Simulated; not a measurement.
AlN:
```yaml
crystal:
  lattice:
    - [0.00000, 2.02263, 2.02263]
    - [2.02263, 0.00000, 2.02263]
    - [2.02263, 2.02263, 0.00000]
  atoms:
    - { symbol: Al, position: [0.50000, 0.50000, 0.50000] }
    - { symbol: N, position: [0.00000, 0.00000, 0.00000] }
```

Relaxed with PBEsol.

Task: Decompose the optical modes at the zone centre into irreducible representations, and say which are infrared and Raman allowed.

Result: Point group m-3m: Γ_opt = T1u. Infrared: T1u. Raman: none.

Task: Assign frequencies (DFPT, the unnamed program at the PBEsol level (PAW); without the LO–TO term).

Result: T1u 463 cm⁻¹.

Space group Fm-3m (rock salt). This is a known high-pressure phase of the composition, computed here at zero pressure and temperature. The cell was relaxed with PBEsol under the symmetry of its start; phonons on a q-mesh show no instability. The volume moved by -16 % from the start of the relaxation.

Potentials: the later of the program's two PAW sets.
